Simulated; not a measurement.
# CsPbBr3: gradients before and after relaxing the atoms

Start: a refined structure from the COD, atoms as given.

Space group Pnma (No. 62); a = 8.2440, b = 11.7351, c = 8.1982 Å.

```
site  Wyckoff  site symmetry       x       y       z
  Cs       4c            .m.  0.5310  0.2500  0.0070
  Pb       4a             -1  0.0000  0.5000  0.0000
 Br9       8d              1  0.2935  0.4761  0.2061
Br17       4c            .m.  0.0037  0.7500  0.0455
```

One atom of each set is listed.

Computed with an electronic-structure code: DFT, PBE, plane waves and PAW, scalar-relativistic, 420 eV cutoff, Γ-centred 4×3×4 k-points, Fermi–Dirac smearing 0.02 eV.

The largest force at the start is 0.077 eV/Å. Relaxing the ions at fixed cell moves them by 0.267 Å at most (atom 3, Cs) and 0.211 Å rms.

```csv
site,moved (Å),first shell before,first shell after,V_zz before (10²¹ V/m²),η before
Cs,0.267,10 Br at 3.68–4.43 Å; also 2 Br at 4.86 Å,8 Br at 3.61–3.98 Å,2.99,0.17
Pb,0.000,6 Br at 2.96 Å,6 Br at 3.00–3.01 Å,0.41,0.85
Br9,0.208,"2 Pb at 2.96 Å, angle 157°","2 Pb at 3.00–3.01 Å, angle 151°",20.0,0.00
Br17,0.255,"2 Pb at 2.96 Å, angle 165°","2 Pb at 3.00 Å, angle 156°",20.6,0.04
```

Question: How do the gradients change?

Answer: 

| site | V_zz after | η after | change of V_zz |
| --- | --- | --- | --- |
| Cs | -2.14 | 0.94 | – |
| Pb | 0.94 | 0.49 | +0.53 |
| Br9 | 19.92 | 0.03 | -0.10 |
| Br17 | 20.8 | 0.13 | +0.20 |

The largest change of V_zz along a kept axis is on Pb, from 0.41 to 0.94. The whole tensor moves most on Cs, by 1.30 along its most changed direction. In per cent, |V_zz| changes by 0 to +1 on Br (all sites that start above 0.5, bar those whose gradient vanishes or changes sign or whose main axis turns by over 40°). Where |V_zz| stays above 0.1 and the axes keep their order, η moves most on Pb, from 0.85 to 0.49. On Cs the largest principal value lies along another axis in the second run, so the two V_zz can't be compared directly.

Spin–orbit coupling is left out, which by the program's warning shifts gradients at and beside heavy atoms such as Pb by some per cent, and by up to a factor of two.

Timing: of two timed runs behind this (inputs of 20 atoms), the shorter took 2.4 min of wall time and the longer 7.8 min, on 2 threads of Arm Neoverse N1. Launch command: `dft run input.yaml --threads 2 --pin off --max-ram 5120MiB --backend cpu --events-out ev --progress --plain --runs-dir out`. The hosts were shared, so the times are rough. The program was a development build.
